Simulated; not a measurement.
Relaxed-ion elastic tensor of C in space group C2/c (No. 15; C on 8f, C on 8f) in GPa (Voigt order), DFT-PBEsol with PAW potentials; density 2.33 g/cm³, 8.55 Å³ per atom.

```
  351    3.2   80.1    0.0   -114    0.0
  3.2   12.0    2.4    0.0   -0.2    0.0
 80.1    2.4    623    0.0  -82.8    0.0
  0.0    0.0    0.0    2.1    0.0   -2.1
 -114   -0.2  -82.8    0.0    281    0.0
  0.0    0.0    0.0   -2.1    0.0   -1.9
```

Question: Is the crystal mechanically stable?

Answer: No: the smallest eigenvalue of C is -2.8 GPa.

The start of the workflow was typed in or built on a structure type; neither database checked (COD, Materials Project) lists it. It is not the phase usual at ambient conditions (space group No. 194, 227). The cell was relaxed with PBEsol under the symmetry of its start. At this level the phase is mechanically unstable. The volume moved by 100 % from the start of the relaxation.

Potentials: the earlier of the program's two PAW sets. The files were generated under PBE; for other functionals the program regenerates the frozen cores, and for LDA and PBEsol the local potential too.
